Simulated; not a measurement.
Task: Each is relaxed and computed with plane-wave PAW PBEsol. Which is the only metal?
A) WO3, Pnma (W on 4c, O on 4c, O on 4c, O on 4c)
B) NiGe, Pnma (Ni on 4c, Ge on 4c)
C) CaTiO3, Pnma (Ca on 4c, Ti on 4b, O on 4c, O on 8d)
D) NiO, nearly rock salt

Result: B, NiGe, Pnma (Ni on 4c, Ge on 4c). NiGe: metal; NiO: gap 0.73 eV (indirect); CaTiO3: gap 2.43 eV (direct); WO3: gap 1.12 eV (indirect). Spin orders computed, not proven ground states: NiO, nearly rock salt antiferromagnetic. The WO3 cell is a hypothetical layered one, not the ambient phase, which is a distorted perovskite-like network without the A cation; its gap isn't that of ordinary WO3. Began spin-polarised and lost the moments: WO3, Pnma (W on 4c, O on 4c, O on 4c, O on 4c). Weakly bound layers, chains or molecules computed without a dispersion correction, so cells and soft constants are ill determined: WO3, Pnma (W on 4c, O on 4c, O on 4c, O on 4c). All cells were relaxed under the symmetry of their starts (and spin orders); stability against distortions was not tested throughout. Cells of antiferromagnets are given as chemical subcells. Named crystals with no word on spin ran without spin polarisation. No Hubbard U is applied. Spin–orbit coupling is left out wherever it is not named.

Potentials: the earlier of the program's two PAW sets. The files were generated under PBE; for other functionals the program regenerates the frozen cores, and for LDA and PBEsol the local potential too.
